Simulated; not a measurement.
An input (plane waves, PAW) for FrCl in the rocksalt structure that has something wrong with it:

```yaml
crystal:
  lattice:
    - [0.0, 3.6142668521, 3.6142668521]
    - [3.6142668521, 0.0, 3.6142668521]
    - [3.6142668521, 3.6142668521, 0.0]
  atoms:
    - { symbol: Fr, position: [0.5, 0.5, 0.5] }
    - { symbol: Cl, position: [0.0, 0.0, 0.0] }
basis:
  ecutwfc: 30
  ecutrho_ratio: 5
kpoints:
  mp_grid: { grid: [6, 6, 6] }
hamiltonian:
  xc: pbe
scf:
  occupations: { method: gaussian, width: 0.05 }
  max_iter: 75
output:
  forces: true
  stress: true
```

Launched as:
```sh
dft run input.yaml --threads 2 --pin off --max-ram 3072MiB --backend cpu --events-out ev --progress --plain --runs-dir out
```

Task: What is wrong with it?

Result: A cutoff far too low. Against the sound input: basis.ecutwfc: 600 → 30 (the cap on iterations is only a precaution).

What the program printed:

```
Warning: basis.ecutwfc = 30 eV is below the records' recommended 480 eV, and the density's cutoff is lower with it unless basis.ecutrho_ratio is high enough to keep the records' density cutoff: compare with a run at a higher cutoff
Warning: basis.ecutrho_ratio = 5 (ecutrho = 150 eV) is below the records' recommended 2400 eV
```

```
SCF iter   1: F=—  HF=-15084.861966 eV  |F-HF|=—  |Δ(HF+E_count)|=         —  Δρ=7.88e-1  dr2=8.78e2  ethr=3.10e-3  ⟨swp⟩=1.0  Hψ=559  notcnv=0
SCF iter   2: F=—  HF=-14523.284765 eV  |F-HF|=—  |Δ(HF+E_count)|=    5.62e2  Δρ=3.81e-1  dr2=1.72e2  ethr=3.10e-3  ⟨swp⟩=2.9  Hψ=822  notcnv=0  defer=3
SCF iter   3: F=—  HF=-14377.007269 eV  |F-HF|=—  |Δ(HF+E_count)|=    1.46e2  Δρ=3.49e-2  dr2=2.24e0  ethr=3.10e-3  ⟨swp⟩=2.7  Hψ=672  notcnv=0  defer=4
SCF iter   4: F=—  HF=-14375.442749 eV  |F-HF|=—  |Δ(HF+E_count)|=    1.56e0  Δρ=4.46e-3  dr2=4.03e-2  ethr=3.10e-3  ⟨swp⟩=1.9  Hψ=465  notcnv=0  defer=4
SCF iter   5: F=—  HF=-14375.425952 eV  |F-HF|=—  |Δ(HF+E_count)|=   1.68e-2  Δρ=1.41e-3  dr2=4.27e-3  ethr=1.55e-4  ⟨swp⟩=1.1  Hψ=334  notcnv=0  defer=4
SCF iter   6: F=—  HF=-14375.423653 eV  |F-HF|=—  |Δ(HF+E_count)|=   2.30e-3  Δρ=1.32e-4  dr2=4.29e-5  ethr=1.64e-5  ⟨swp⟩=1.1  Hψ=274  notcnv=0  defer=4
SCF iter   7: F=—  HF=-14375.826304 eV  |F-HF|=—  |Δ(HF+E_count)|=   4.03e-1  Δρ=7.26e-5  dr2=1.15e-5  ethr=1.65e-7  ⟨swp⟩=2.0  Hψ=513  notcnv=0  defer=4
SCF iter   8: F=—  HF=-14375.826302 eV  |F-HF|=—  |Δ(HF+E_count)|=   2.46e-6  Δρ=4.28e-5  dr2=4.30e-6  ethr=4.44e-8  ⟨swp⟩=1.0  Hψ=268  notcnv=0  defer=4
SCF iter   9: F=-14375.826300 eV  HF=-14375.826300 eV  |F-HF|=5.93e-9  |Δ(HF+E_count)|=   1.70e-6  Δρ=3.15e-6  dr2=1.51e-8  ethr=3.85e-10  ⟨swp⟩=2.8  Hψ=894  notcnv=0
```

```
SCF 1 converged in 9 iterations: F = -14375.826300 eV  dr2 = 1.51e-8
SCF converged after 9 iterations
Free energy (F): -14375.826300 eV
E sigma→0 (E₀):  -14375.823760 eV
Entropy (-TS):   -0.005081 eV (-2.540 meV/atom)
Fermi energy:    11.478604 eV
--- Forces (eV/Å), atoms counted from 1 ---
  atom   1  Fr     0.00000000     0.00000000     0.00000000
  atom   2  Cl     0.00000000     0.00000000     0.00000000
--- Stress (GPa, compression-positive) ---
     -789.931421       0.000000       0.000000
        0.000000    -789.931421       0.000000
        0.000000       0.000000    -789.931421
  P = ⅓ Tr σ = -789.9314 GPa (-7899.314 kbar)
```

The run converged all the same; its pressure of -790 GPa shows the fault against the sound run's. Its energy lies 710819 meV/atom from the sound one. It ran for 0.23 s on 2 threads of Arm Neoverse V2, with other jobs on the host, peak memory 0.23 GiB. The run before the change (PBE, 600 eV, 6×6×6 mesh) gave:

| run | P (GPa) | gap on the mesh (eV) | cell moment (μB) | largest force component (eV/Å) |
| --- | --- | --- | --- | --- |
| sound | 0.0 | 4.22 | – | 0.000 |
| spoiled | -789.9 | metal | – | 0.000 |

The structure was built from a prototype; whether the compound forms in it isn't claimed.

Of that run: Semilocal functionals underestimate band gaps, commonly by a third or more.
